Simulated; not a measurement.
Monolayer W (buckled honeycomb, P-3m1 in the vacuum cell, 2 atoms) is relaxed with r²SCAN+D4 (plane waves, PAW). What in-plane lattice and thickness result?

a = 3.064 Å; 1.70 Å between the outermost nuclei.

Electronic character: metallic. Work function: 4.11 eV. Gap with spin–orbit coupling: none.

The layer was typed in or built on a layer type; whether it exists free-standing was not checked. The r²SCAN+D4 relaxation kept the symmetry of its start; whether a distortion lowers the energy is not shown. The workflow began spin-polarised and lost its moments. The pairwise dispersion correction was not fitted to metals. Scalar-relativistic: spin–orbit coupling is off unless named, which matters more the heavier the elements.

Potentials: the later of the program's two PAW sets.
